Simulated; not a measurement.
ScCu (CsCl type, space group No. 221) at seven volumes, plane-wave PAW LDA, scaled uniformly. One row is withheld.

| V (Å³/atom) | P (GPa) |
|---|---|
| 14.450 | 12.38 |
| 14.926 | 7.59 |
| 15.403 | 3.50 |
| 15.879 | 0.00 |
| 16.356 | ? |
| 16.832 | -5.56 |
| 17.308 | -7.76 |

Q: Fit the shown pressures and predict the withheld one.

A: P = (3/2)B₀(x^(7/2) − x^(5/2))[1 + (3/4)(B′ − 4)(x − 1)] with x = (V₀/V)^(2/3). Least squares on the six rows gives V₀ = 15.879 Å³/atom, B₀ = 108 GPa, B′ = 4.17. At V = 16.356, x = 0.9805 and P = -3.01 GPa. The run itself gave -3.00 GPa.

Space group Pm-3m (CsCl type). The workflow started from a Materials Project entry (that database holds measured and hypothetical structures alike); the Crystallography Open Database files this formula in space group No. 221, but the cells were not matched. Its standing as an ambient phase is unchecked. The cell was relaxed with LDA under the symmetry of its start; of distortions, only those at the zone centre were tested. The run is not spin-polarised.

Potentials: the later of the program's two PAW sets.
